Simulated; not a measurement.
SiRu (P2_13), relaxed and computed with several functionals (plane waves, PAW).

| functional | a (Å) | gap (eV) | ΔH_f (eV/atom) | B₀ by P(V) fit (GPa) |
|---|---|---|---|---|
| PBE | 4.737 | 0.22 | -0.63 | 206 |
| r²SCAN | 4.706 | 0.29 | -0.66 | 222 |
| PBEsol | 4.690 | 0.22 | -0.71 | 230 |

All cells were relaxed under the symmetry of their starts (and spin orders); stability against distortions was not tested throughout. Rows with no word on spin ran without spin polarisation. Spin–orbit coupling is left out wherever it is not named.

Potentials: the earlier of the program's two PAW sets. The files were generated under PBE; for other functionals the program regenerates the frozen cores, and for LDA and PBEsol the local potential too.

The program is a plane-wave DFT code.

Formation energies count from the lowest solids of the elements computed at the same level, not from gases.
